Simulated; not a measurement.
RbBr (rock salt, Fm-3m), a = b = c = 6.9259 Å, α = β = γ = 90.00°; the cell used has 2 atoms.

Relaxed with r²SCAN.

Question: Decompose the optical modes at the zone centre into irreducible representations, and say which are infrared and Raman allowed.

Answer: Point group m-3m: Γ_opt = T1u. Infrared: T1u. Raman: none.

Question: Assign frequencies (DFPT, DFT-r²SCAN with PAW potentials; without the LO–TO term).

Answer: T1u 88 cm⁻¹.

Symmetry was held in the r²SCAN relaxation; phonons on a q-mesh show no instability.

Potentials: the later of the program's two PAW sets.
